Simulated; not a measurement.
ScPt3:
```yaml
crystal:
  lattice:
    - [4.00477, 0.00000, 0.00000]
    - [0.00000, 4.00477, 0.00000]
    - [0.00000, 0.00000, 4.00477]
  atoms:
    - { symbol: Sc, position: [0.00000, 0.00000, 0.00000] }
    - { symbol: Pt, position: [0.50000, 0.50000, 0.00000] }
    - { symbol: Pt, position: [0.00000, 0.50000, 0.50000] }
    - { symbol: Pt, position: [0.50000, 0.00000, 0.50000] }
```

Relaxed with PBE. Special points in fractions of this cell's reciprocal vectors: Γ (0.000, 0.000, 0.000); X (0.000, 0.500, 0.000); M (0.500, 0.500, 0.000); R (0.500, 0.500, 0.500).

List the band energies nearest the Fermi level at these points for DFT-PBE with PAW potentials.

In eV from the Fermi level; about four levels below and three above (degenerate sets whole), none deeper than 8.9 eV; points with the same levels are listed once.

```tsv
k	below	above
Γ	-2.60 -2.60 -2.60 -0.98 -0.98	0.01 0.48 0.48 0.48
X	-1.87 -1.87 -1.83 -0.76	0.48 1.75 1.75
M	-2.27 -2.27 -1.55 -1.53 -0.99	1.88 1.88 2.32 2.32
R	-2.63 -2.63 -2.63 -2.03 -2.03 -0.19	0.06 0.06 0.06
```

Space group Pm-3m (Cu3Au type). The workflow started from a Materials Project entry (that database holds measured and hypothetical structures alike); the Crystallography Open Database files this formula in space group No. 221, but the cells were not matched. Whether it is the stable phase at ambient conditions was not checked. The PBE relaxation kept the symmetry of its start; its stability against distortions is not shown here. The run is not spin-polarised. Scalar-relativistic: spin–orbit coupling is off unless named, which matters more the heavier the elements.

Potentials: the later of the program's two PAW sets.
